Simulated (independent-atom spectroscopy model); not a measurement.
## Rb₂CeCuBr₆: electron backscattering and penetration

Material: Rb₂CeCuBr₆, density 4.063 g/cm³ (from a DFT-relaxed cell). Monte Carlo simulation with 6000 electron tracks, free-atom Dirac elastic cross sections and the Joy-Luo stopping power; no straggling, secondaries or channelling.

Beam tilt 0° from the normal.

```
beam (keV)  backscatter coefficient  mean exit energy / beam energy  depth holding 99 % of tracks (nm)  median deposition depth (nm)  radius holding 90 % of exits (nm)
         2                     0.35                            0.71                                 71                            20                                 33
         3                     0.34                            0.71                                120                            36                                 57
        25                     0.36                            0.71                               3400                          1000                               1800
```

Run: 1.1 s of CPU time on 1 thread of Intel(R) Xeon(R) Processor @ 2.60GHz (shared host), peak memory 0.87 GiB.
